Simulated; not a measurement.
## Notes on a calculation: ThF3 (BiF3-type structure)

Computed with an electronic-structure code (plane waves, PAW, 420 eV cutoff): LDA, scalar-relativistic, no spin polarisation, 10×10×10 k-mesh, Gaussian smearing of 0.05 eV; PAW files: the program's generated set soft_2.

The start was a prototype's sites filled with these elements, not a measured cell.

The first cell:

```
Th F
1.0
     0.00000    2.87721    2.87721
     2.87721    0.00000    2.87721
     2.87721    2.87721    0.00000
Th F
1 3
Direct
  0.00000 0.00000 0.00000
  0.50000 0.50000 0.50000
  0.25000 0.25000 0.25000
  0.75000 0.75000 0.75000
```

The runs in order:

```csv
run,level,k-mesh,kind,V (Å³/atom),P (GPa),E − E(final) (meV/atom),gap on the mesh (eV)
1,LDA,6×6×6,fixed cell,11.91,-2.0,–,metal
2,LDA,6×6×6,fixed cell,11.75,0.2,–,metal
3,LDA,10×10×10,fixed cell,11.75,0.1,0.0,metal
4,LDA,10×10×10,fixed cell,11.80,-0.5,0.0,metal
5,LDA,10×10×10,fixed cell,11.76,0.0,0.0,metal
```

The cell is relaxed to zero pressure at this level.

The final structure (symmetry read at 0.01 Å). The structure is cubic, space group Fm-3m (No. 225). Conventional cell: a = 5.731 Å, b = 5.731 Å, c = 5.731 Å, α = 90.00°, β = 90.00°, γ = 90.00°. Around Th (site symmetry m-3m) lie 8 F at 2.48 Å. F (site symmetry m-3m) is surrounded by 8 F at 2.48 Å. F (site symmetry -43m) has 4 Th at 2.48 Å and 4 F at 2.48 Å as nearest neighbours. (Neighbours are counted to 15 % beyond the shortest distance.)

| atom | site | symmetry | x | y | z |
| --- | --- | --- | --- | --- | --- |
| Th | 4a | m-3m | 0.0000 | 0.0000 | 0.0000 |
| F | 4b | m-3m | 0.5000 | 0.0000 | 0.0000 |
| F | 8c | -43m | 0.2500 | 0.7500 | 0.7500 |

- At the final geometry the gap, band path included, is zero (metallic).
- The equation of state gives B0 = 165 GPa and B0′ = 4.9.
- Against the elements' standard states, run alike and uncorrected, the formation energy is -3.68 eV/atom.

**Reading the result.**

The calculation's cell holds 33 valence electrons, an odd number. Without magnetic order each band takes two, so one stays part-filled and the crystal must be a metal. (Only strong correlation, outside this picture, could make a Mott insulator of it.) A formal count (Th⁴⁺, F⁻) leaves 1 electron a formula unit beyond the anions' closed shells. It goes into the bands above the anion p states, which fits the metal found.

For elements this heavy, spin–orbit coupling would shift levels and gaps; it isn't included here. Spin polarisation wasn't tried.

Timing: 10 of the runs behind this (LDA single point; inputs of 4 atoms) took 1 to 6.5 s of wall time each (median 2 s), on 4 threads (processor not recorded). Launch command: `dft run input.yaml --threads 4 --pin off --max-ram 4096MiB --backend cpu --events-out ev --progress --plain --runs-dir out`. The program was a development build.
